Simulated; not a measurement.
B$_{4}$C (Cm), relaxed with r²SCAN (plane waves, PAW): a = 8.753 Å, b = 5.594 Å, c = 5.045 Å, α = 90.00°, β = 118.81°, γ = 90.00°.

```
Quantity                              Value
------------------------------------  -----
gap (eV)                               3.22
ΔH_f (eV/atom)                        -0.13
B₀ by P(V) fit (GPa)                    245
K_Hill (GPa)                            246
G_Hill (GPa)                            212
ε∞                                     6.77
ε0                                     7.82
highest Γ mode, no LO–TO term (cm⁻¹)   1620
electron conductivity mass (mₑ)        0.81
Θ_D (K)                                1550
```

The same phase is relaxed and computed with PBEsol in the same code. What are the cell and these values now?

a = 8.743 Å, b = 5.580 Å, c = 5.028 Å, α = γ = 90.00°, β = 118.74°.

- gap (eV) = 2.82
- ΔH_f (eV/atom) = -0.10
- B₀ by P(V) fit (GPa) = 243
- K_Hill (GPa) = 244
- G_Hill (GPa) = 197
- ε∞ = 7.13
- ε0 = 8.41
- highest Γ mode, no LO–TO term (cm⁻¹) = 1591
- electron conductivity mass (mₑ) = 0.78
- Θ_D (K) = 1490

Standing as an ambient phase not checked: B4C, Cm (Pearson symbol mS30). All cells were relaxed under the symmetry of their starts (and spin orders); stability against distortions was not tested throughout.

Potentials: the later of the program's two PAW sets.

The program is a plane-wave DFT code.

Formation energies count from the lowest solids of the elements computed at the same level, not from gases.
